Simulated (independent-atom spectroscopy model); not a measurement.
**Sr₂ScSbO₆: microprobe k-ratios**

Material: Sr₂ScSbO₆, density 5.39 g/cm³ (from a DFT-relaxed cell). k-ratios are calculated against notional pure-element standards by Monte Carlo with 8000 tracks; absorption is included, secondary fluorescence is not, and H to Be give no line. Absorption of lines under 1 keV comes from tables that are poor there, so their k-ratios are uncertain by tens of per cent; lines near an edge of the matrix are ill-defined too.

Input settings:

```yaml
task: "epma"
elements: ["Sr", "Sc", "Sb", "O"]
counts: [2, 1, 1, 6]
density: 5.39   # g/cm^3
beam_energy: 15.0   # keV
take_off_angle: 40   # deg
```

Beam 15 keV at normal incidence, take-off angle 40°.

```tsv
line	mass share (%)	k-ratio	k / mass fraction	escaping fraction	mean depth (nm)
Sr Lα	40.0	0.335	0.84	0.72	320
Sc Kα	10.3	0.101	0.98	0.91	280
Sb Lα	27.8	0.235	0.85	0.88	290
O Kα	21.9	0.0774	0.35	0.19	350
```

Run: 0.74 s of CPU time on 1 thread of Intel(R) Xeon(R) Processor @ 2.60GHz (shared host), peak memory 0.87 GiB. The time includes the standards where they had not yet been cached.
